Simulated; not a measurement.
Formation energies at 0 K from DFT-PBE with PAW potentials, against the elements in the same set-up, with no fitted corrections:

```tsv
phase	ΔH_f (eV/atom)
ScGa3, Cu3Au type	-0.496
ScGa, Cmcm (Sc on 4c, Ga on 4c)	-0.606
```

Problem. Is ScGa2, Imma (Sc on 4e, Ga on 8h) stable against these phases and the elements? Estimate its formation energy too.

Solution. Its ΔH_f is -0.564 eV/atom. The lowest competing mixture is 0.67 ScGa3 + 0.33 ScGa (fractions of atoms) at -0.532 eV/atom, so it lies 31 meV/atom below it and is stable within this set. The full set behind this holds at least three quarters of the ordered compounds of these elements in the selection from the Crystallography Open Database that was checked; others could change the result.

Standing as an ambient phase not checked: ScGa2, Imma (Sc on 4e, Ga on 8h); ScGa3, Cu3Au type; ScGa, Cmcm (Sc on 4c, Ga on 4c). All cells were relaxed under the symmetry of their starts (and spin orders); stability against distortions was not tested throughout. Rows with no word on spin ran without spin polarisation. Spin–orbit coupling is left out wherever it is not named.

Potentials: the later of the program's two PAW sets.

Formation energies count from the lowest solids of the elements computed at the same level, not from gases.
